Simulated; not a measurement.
Ta2CF2:
```yaml
crystal:
  lattice:
    - [2.99543, 0.00000, 0.00000]
    - [-1.49772, 2.59412, 0.00000]
    - [0.00000, 0.00000, 37.00000]
  atoms:
    - { symbol: F, position: [0.00000, 0.00000, 0.42449] }
    - { symbol: Ta, position: [0.66667, 0.33333, 0.46350] }
    - { symbol: C, position: [0.00000, 0.00000, 0.50000] }
    - { symbol: Ta, position: [0.33333, 0.66667, 0.53650] }
    - { symbol: F, position: [0.00000, 0.00000, 0.57551] }
```
Free-standing layer in the xy plane with vacuum along z and no interaction between images.

Relaxed with PBE.

Q: All from PBE in a plane-wave PAW code, unless another level is named. Give the dynamical stability at Γ.

A: no clearly imaginary mode.

Q: And the highest zone-centre frequency?

A: 85.5 meV.

Space group P-3m1 (M2XT2 MXene (hcp sites)-type). The layer was typed in or built on a layer type; whether it exists free-standing was not checked. The PBE relaxation kept the symmetry of its start. No spin polarisation was allowed. Spin–orbit coupling is left out wherever it is not named.

Potentials: the later of the program's two PAW sets.
